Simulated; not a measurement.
## Trial inputs on SiAu₃

All trials start from this input:

```yaml
crystal:
  lattice:
    - [0.0, 3.285734, 3.285734]
    - [3.285734, 0.0, 3.285734]
    - [3.285734, 3.285734, 0.0]
  atoms:
    - { symbol: Si, position: [0.0, 0.0, 0.0] }
    - { symbol: Au, position: [0.25, 0.25, 0.25] }
    - { symbol: Au, position: [0.75, 0.75, 0.75] }
    - { symbol: Au, position: [0.5, 0.5, 0.5] }
basis:
  ecutwfc: 420
kpoints:
  mp_grid: { grid: [4, 4, 4] }
hamiltonian:
  xc: pbe
scf:
  occupations: { method: gaussian, width: 0.1 }
output:
  forces: true
  stress: true
  eigenvalues: true
```

Command:

```bash
dft run input.yaml --threads 1 --pin off --max-ram 1331MiB --backend cpu --events-out ev --progress --plain --runs-dir out
```

The run converges in 6 SCF iterations on 8 irreducible k-points: pressure -1.79 GPa, no gap.

These settings were drawn at random to show what each does; none of the numbers is a converged property of the crystal. Each trial's input is given as a difference from the reference's; energies are extrapolated to zero smearing where there is one, and pressure is positive in compression.

Trial 1:

```diff
 basis:
-  ecutwfc: 420
+  ecutwfc: "14 Ha"
 kpoints:
-  mp_grid: { grid: [4, 4, 4] }
+  mp_grid: { grid: [2, 2, 2] }
 hamiltonian:
-  xc: pbe
+  xc: pbesol
 scf:
-  occupations: { method: gaussian, width: 0.1 }
+  occupations: { method: cold }
```

The run converges in 6 SCF iterations on 3 irreducible k-points: pressure -5.71 GPa, no gap. It warns that the cutoff lies under the recommended one, 420 eV for these potentials.

Trial 2:

```diff
 kpoints:
-  mp_grid: { grid: [4, 4, 4] }
+  mp_grid: { grid: [1, 1, 5], shift: [0.25, 0.25, 0.25] }
 hamiltonian:
+  dispersion: none
 scf:
+  convergence: { dr2_threshold: "1e-5 eV" }
+magnetization:
+  spin_polarized: true
+  initial_magnetization: 4.0
+  spin_locking: { lock_magnetization: hard }
```

The run converges in 8 SCF iterations on 5 irreducible k-points: pressure 10.89 GPa, largest force 0.558 eV/Å, no gap, cell moment 4.00 μB. It warns that the SCF threshold is loose for the forces; that the SCF threshold is loose for the stress; that the mesh lowers the symmetry.

Trial 3:

```diff
-basis:
-  ecutwfc: 420
+basis: {}
 kpoints:
-  mp_grid: { grid: [4, 4, 4] }
+  mp_grid: { grid: [2, 2, 2] }
 hamiltonian:
+  pseudopotentials: { kind: nc }
 scf:
-  occupations: { method: gaussian, width: 0.1 }
+  occupations: { method: tetrahedron_uncorrected }
+  lower_state_search: standard
+  max_iter: 40
 output:
+  optics: { e_range: [0, 10], sigma: 0.2 }
```

The run converges in 8 SCF iterations on 3 irreducible k-points: at 1034 eV, the cutoff that these potentials take when none is typed, pressure 0.62 GPa, no gap. It warns that the printed bands weren't solved further after the SCF; that optics were asked on partly filled bands.

Trial 4:

```diff
 scf:
-  occupations: { method: gaussian, width: 0.1 }
+  occupations: { method: gaussian, width: "0.01 Ry" }
```

The run converges in 6 SCF iterations on 8 irreducible k-points: energy 0.40 meV per atom below the reference, pressure -1.75 GPa, no gap.

Trial 5:

```diff
 crystal:
   atoms:
-    - { symbol: Au, position: [0.25, 0.25, 0.25] }
+    - { symbol: Au, position: [0.25, 0.25, 0.25], spin: 4.0 }
-basis:
-  ecutwfc: 420
+basis: {}
 hamiltonian:
-  xc: pbe
+  xc: pw92
+  dispersion: d4
 scf:
+  lower_state_search: "off"
 output:
+  populations: true
+magnetization:
+  spin_polarized: true
```

The run converges in 16 SCF iterations on 8 irreducible k-points: pressure -16.11 GPa, no gap, cell moment 0.00 μB. It warns that the dispersion damping is borrowed from another functional; that the starting moments were lost.

Trial 6:

```diff
 hamiltonian:
-  xc: pbe
+  xc: lda
 scf:
+  max_iter: 30
+  convergence: { dr2_threshold: "1e-7 eV" }
```

The run converges in 6 SCF iterations on 8 irreducible k-points: pressure -11.43 GPa, no gap. It warns that the SCF threshold is loose for the stress.

Trial 7:

```diff
 hamiltonian:
-  xc: pbe
+  xc: pbesol
 scf:
-  occupations: { method: gaussian, width: 0.1 }
+  occupations: { method: methfessel_paxton, width: 0.021 }
+  algorithm: density_mixing
+  max_iter: 78
```

The run converges in 6 SCF iterations on 8 irreducible k-points: pressure -8.38 GPa, no gap.

Trial 8:

```diff
 crystal:
   atoms:
-    - { symbol: Au, position: [0.75, 0.75, 0.75] }
+    - { symbol: Au, position: [0.75, 0.75, 0.75], spin: 5.0 }
 basis:
-  ecutwfc: 420
+  ecutwfc: 300
 kpoints:
-  mp_grid: { grid: [4, 4, 4] }
+  mp_grid: { kspacing: 0.96 }
+  band_path: { path: [VBM, CBM], npoints: 5 }
 scf:
+  lower_state_search: "off"
+  max_iter: 100
 output:
+  populations: true
+magnetization:
+  spin_polarized: true
+  magnetic_field: [0, 0, 10]
```

The program refuses the input:

```text
Error: inconsistent input (magnetization.magnetic_field, magnetization.spin_polarized): is a list, and a spin_polarized run has one axis for its moments and the field — type the one component along it in T, or set noncollinear: true in place of spin_polarized: true
```

Next try, with these keys changed back:

```diff
 crystal:
   atoms:
-    - { symbol: Au, position: [0.75, 0.75, 0.75], spin: 5.0 }
+    - { symbol: Au, position: [0.75, 0.75, 0.75] }
 scf:
-  lower_state_search: "off"
 output:
-  populations: true
-magnetization:
-  spin_polarized: true
-  magnetic_field: [0, 0, 10]
```

The run converges in 6 SCF iterations on 3 irreducible k-points: energy 19.4 meV per atom above the reference, pressure 0.72 GPa, no gap. It warns that the cutoff lies under the recommended one, 420 eV for these potentials.

Wall-clock times with 4 atoms in the input, where recorded: PBEsol single point (2 runs), 1.7 to 3 s each; LDA single point, 2.5 s; PBE single point (5 runs), 3 to 9.8 s each; LDA+D4 single point, 17 s. They ran on one thread (processor not recorded). The times give a sense of scale, and aren't a controlled comparison. The program was a development build.
